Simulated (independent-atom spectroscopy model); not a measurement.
Calculated thin-foil intensities (RBEB ionisation, xraylib yields and rates) for an ideal detector. Only a fixed set of main lines is modelled (Kα, Kβ; from Sc Lℓ, Lη, Lα, Lβ1-4,6,15, Lγ1-3; from Gd Mα and Mβ, which are rough), and Siegbahn partners within 80 eV are merged at their weighted mean. Lines under 0.5 % are left out. Conditions: 300 keV beam, spectrum up to 20 keV.

Q: Every element of the compound shows at least one peak. Which elements are present, and in what ratio?

| energy (keV) | relative intensity |
| --- | --- |
| 0.525 | 100.0 |
| 0.811 | 6.1 |
| 0.831 | 1.4 |
| 0.929 | 97.7 |
| 0.949 | 25.1 |
| 1.023 | 4.9 |
| 2.307 | 46.3 |
| 2.464 | 2.9 |
| 8.041 | 98.9 |
| 8.905 | 13.2 |

In this model the signal per atom, relative to the largest, is 0.506 for the peak at 0.525, 1.00 for the peak at 8.041, 0.936 for the peak at 2.307.

A: Cu₂SO₄. Assignments: 0.525 O Kα1,2, 0.811 Cu Lℓ, 0.831 Cu Lη, 0.929 Cu Lα1,2, 0.949 Cu Lβ1, 1.023 Cu Lβ3,4, 2.307 S Kα1,2, 2.464 S Kβ1,3, 8.041 Cu Kα1,2, 8.905 Cu Kβ1,3. Intensity over signal per atom gives O 100.0/0.506 ≈ 200, Cu 98.9/1.00 ≈ 99, S 46.3/0.936 ≈ 49, in the ratio 4 : 2 : 1.
